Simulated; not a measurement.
Starting cell, As (A7 type, space group R-3m):

```
As
1.0
    1.87288     1.08131     3.25124
   -1.87288     1.08131     3.25124
    0.00000    -2.16262     3.25124
As
2
Direct
  0.23276   0.23276   0.23276
  0.76724   0.76724   0.76724
```

In each cell atom 2 (As, nearest neighbour As at 2.518 Å; its periodic images, 3.7 Å or more away, move with it) moves by s·(0.000, 0.000, 1.000) (along Cartesian z), the rest being held.

Method: PBEsol-D3(BJ) (plane waves to 420 eV, PAW, scalar-relativistic). k mesh 12×12×12 (Γ-centred), Fermi-Dirac smearing 0.05 eV. The energy includes the smearing's −TS. With partly filled bands, energies and forces of such displacements shift with the k mesh and the smearing. As was relaxed with its symmetry unable to fall. The PAW data are the program's earlier set. ΔE is measured from the undisplaced structure. The last digit holds for this mesh only.

```json
[
 {"s (Å)": "-0.250", "ΔE (meV/cell)": "129.1"},
 {"s (Å)": "-0.200", "ΔE (meV/cell)": "98.8"},
 {"s (Å)": "-0.150", "ΔE (meV/cell)": "64.2"},
 {"s (Å)": "-0.100", "ΔE (meV/cell)": "32.4"},
 {"s (Å)": "-0.050", "ΔE (meV/cell)": "9.2"},
 {"s (Å)": "0.000", "ΔE (meV/cell)": "0.0"},
 {"s (Å)": "0.050", "ΔE (meV/cell)": "8.9"},
 {"s (Å)": "0.100", "ΔE (meV/cell)": "38.3"},
 {"s (Å)": "0.150", "ΔE (meV/cell)": "89.7"},
 {"s (Å)": "0.200", "ΔE (meV/cell)": "withheld"},
 {"s (Å)": "0.250", "ΔE (meV/cell)": "259.8"}
]
```

### Question
Fit a polynomial form (powers 2, 3, 4) to the given rows and predict ΔE at s = 0.200.

### Answer
Least squares on the 10 given rows: ΔE = (3609)·s² + (4153)·s³ + (-7960)·s⁴, in meV/cell with s in Å; root-mean-square residual 0.88 meV/cell. At 0.200 the fit gives 164.8 meV/cell; the calculation gives 163.6 meV/cell, so the interpolation is off by 1.2 (+0.7 %). The quadratic term alone would give 144.4 meV/cell.

(A displaced cell: forces are minus the slopes of the energy, force constants its curvatures, and phonons follow from these.)
